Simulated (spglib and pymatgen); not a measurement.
Space group Pm-3m (No. 221); a = b = c = 2.8891 Å, α = β = γ = 90.00°

```
atom  site  symmetry       x       y       z
----  ----  --------  ------  ------  ------
Zn      1b      m-3m  0.5000  0.5000  0.5000
Ni      1a      m-3m  0.0000  0.0000  0.0000
```

The cell is strained by -2 % along [100]; perpendicular directions and fractional coordinates are kept.

Task: Which space group has the crystal after this change?

Result: Tetragonal, point group 4/mmm (order 16, from 48), Pearson symbol tP2. Sites in one of the equivalent settings:

Space group P4/mmm (No. 123); a = b = 2.8891 Å, c = 2.8313 Å, α = β = γ = 90.00°

```csv
atom,site,symmetry,x,y,z
Zn,1d,4/mmm,0.5000,0.5000,0.5000
Ni,1a,4/mmm,0.0000,0.0000,0.0000
```

Coordinates from mp-1486 of the Materials Project (computed, not measured). Worked out with spglib and pymatgen to 0.01 Å.
